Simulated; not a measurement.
Values for one crystal, relaxed and computed with PBE in a plane-wave PAW code; other levels are named.

Volume per atom: 20.72 Å³
Band gap: 0.31 eV (direct)
Hole effective mass, band 2 of 3 at the edge: 4.3 along [100], 1.3 along [110], 1.7 along [111] (mₑ)
Formation energy from the elements (no fitted shifts): -0.94 eV/atom
Hole effective mass, band 1 of 3 at the edge: 4.3 along [100], 4.3 along [110], 1.7 along [111] (mₑ)
Electron effective mass: 0.081 mₑ (isotropic)
Bulk modulus (Birch–Murnaghan fit): 74.7 GPa

Task: Which compound is it?
(A) ZnIn2O4, I-4 (In on 2b, In on 2d, Zn on 2a, O on 8g)
(B) AlN, Pm-3n (Al on 6d, N on 6c)
(C) CdO, Pm-3n (Cd on 6c, O on 6d)
(D) LiNbO3, R3c (Li on 6a, Nb on 6a, O on 18b)

Result: C, CdO, Pm-3n (Cd on 6c, O on 6d)

The start of the workflow was typed in or built on a structure type; neither database checked (COD, Materials Project) lists it. It is not the phase usual at ambient conditions (space group No. 225). The PBE relaxation kept the symmetry of its start; its stability against distortions is not shown here. The volume moved by 22 % from the start of the relaxation. The references are the lowest solids computed at this level, not always the standard phases (solids in place of the gases). Scalar-relativistic: spin–orbit coupling is off unless named, which matters more the heavier the elements.

Potentials: the earlier of the program's two PAW sets.
